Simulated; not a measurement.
The relaxed structure here is a generated cell of BAs: the first start was made by placing the elements on the sites of a structure type, and the end was not matched to a known phase here, so it may be hypothetical. Known forms of BAs include space group No. 216.

One stationary structure of BAs. These are PBEsol (plane waves to 420 eV, PAW, scalar-relativistic) values and carry that method's errors.

```cif
data_AsB
_chemical_formula_sum 'B1 As1'
_space_group_name_H-M_alt 'P 1'
_space_group_IT_number 1
_cell_length_a 3.45759
_cell_length_b 3.45759
_cell_length_c 3.45759
_cell_angle_alpha 127.824
_cell_angle_beta 127.824
_cell_angle_gamma 76.910
loop_
_space_group_symop_operation_xyz
  'x, y, z'
loop_
_atom_site_label
_atom_site_type_symbol
_atom_site_fract_x
_atom_site_fract_y
_atom_site_fract_z
_atom_site_occupancy
B1 B 0.57346 0.57346 0.00000 1
As1 As 0.95463 0.95463 0.00000 1
```

Q: Find the space group and the Wyckoff positions (tolerance 0.01 Å).

A: Space group I4mm (No. 107); a = b = 3.041 Å, c = 5.415 Å, α = β = γ = 90.00°

```tsv
atom	site	symmetry	x	y	z
B	2a	4mm	0.0000	0.0000	0.5735
As	2a	4mm	0.0000	0.0000	0.9546
```

Q: Give the shortest distances between elements (the closest pairs, up to four, under 3.6 Å).

A: As–B 2.06 Å; B–B 3.04 Å; As–As 3.04 Å.

* **Volume per atom**: 12.52 Å³
* **Band gap**: zero (metallic)
* **Density of states at the Fermi level**: about 0.27 states/eV/atom (0.05 eV Fermi–Dirac broadening, 21×21×21 k-mesh)

No spin polarisation in the result.

The run could not lose the symmetry of its start, so the end can be a saddle point.

It was reached from a disturbed copy of a Fm-3m (No. 225) cell (rock salt type), against which it lies -0.20 eV/atom.
